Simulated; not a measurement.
Polymorphs of BN, each relaxed with PBE+D3(BJ) (plane waves, PAW):

A: P6/mmm
a = 3.735 Å, b = 3.735 Å, c = 2.618 Å, α = 90.00°, β = 90.00°, γ = 120.00°

```tsv
atom	site	symmetry	x	y	z
B	1b	6/mmm	0.0000	0.0000	0.5000
N	1a	6/mmm	0.0000	0.0000	0.0000
```

B: P6_222
a = 2.5952 Å, b = 2.5952 Å, c = 5.7989 Å, α = 90.00°, β = 90.00°, γ = 120.00°

```json
[
 {"atom": "B", "site": "3d", "symmetry": "222", "x": "0.5000", "y": "0.0000", "z": "0.5000"},
 {"atom": "N", "site": "3c", "symmetry": "222", "x": "0.5000", "y": "0.0000", "z": "0.0000"}
]
```

C: P6_3mc
a = b = 2.5062 Å, c = 19.7992 Å, α = β = 90.00°, γ = 120.00°

```tsv
atom	site	symmetry	x	y	z
B	2a	3m.	0.0000	0.0000	0.0835
N	2b	3m.	0.3333	0.6667	0.0836
B	2b	3m.	0.3333	0.6667	0.2500
N	2b	3m.	0.6667	0.3333	0.2501
B	2b	3m.	0.6667	0.3333	0.4163
N	2a	3m.	0.0000	0.0000	0.4164
```

Question: Rank these by energy per atom at 0 K (lowest first), as PBE+D3(BJ) gives it.

Answer: C (+0 meV/atom), A (+849 meV/atom), B (+923 meV/atom)

Question: Give each one's gap.

Answer: A 2.56 eV; B 3.71 eV; C 4.16 eV.

Typed or built starts, not in the databases checked: A; B. Not the usual ambient phase: A; B; C. All cells were relaxed under the symmetry of their starts (and spin orders); stability against distortions was not tested throughout.

Energies hold the estimated change up to a 700 eV cutoff; steps of a few meV lie near the error of the meshes.

Potentials: the later of the program's two PAW sets.
